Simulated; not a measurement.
In PBE (plane waves, PAW), CdS in the rock salt structure (Fm-3m) relaxes to a = 5.495 Å. Cd has 6 nearest neighbours from 2.75 Å (octahedral); S has 6 nearest neighbours from 2.75 Å (octahedral). Against the elements it lies at -0.52 eV/atom, with no fitted shifts.

The Kohn–Sham gap is 0.26 eV (indirect). The valence maximum lies on the K–Γ line, 46 % of the way from K and the conduction minimum at X (3 equivalent valleys). HSE06 on the same cell gives 1.22 eV. Gap from PBE with spin–orbit coupling: none (metallic). The electron mass is 0.17, 0.17, 0.39 mₑ (principal values).

An equation-of-state fit gives a bulk modulus of 720 kbar. The relaxed-ion elastic constants in GPa are C11 = 119, C12 = 48.9, C44 = 33.2. The elastic constants imply a Debye temperature near 293 K. Perturbation theory gives ε∞ = 9.15. Letting the ions move raises it to ε0 = 39.4. Born charges are Cd +2.99, S -2.99 e. The phonon dispersion is unstable, down to 98i cm⁻¹. Without the LO–TO term the highest mode at Γ lies at 3.56 THz. Bader charges are Cd +0.93, S -0.93 e.

This is a known high-pressure phase of the composition, computed here at zero pressure and temperature. The cell was relaxed with PBE under the symmetry of its start. The references are the lowest solids computed at this level, not always the standard phases. Spin–orbit coupling is left out wherever it is not named.

Potentials: the later of the program's two PAW sets.
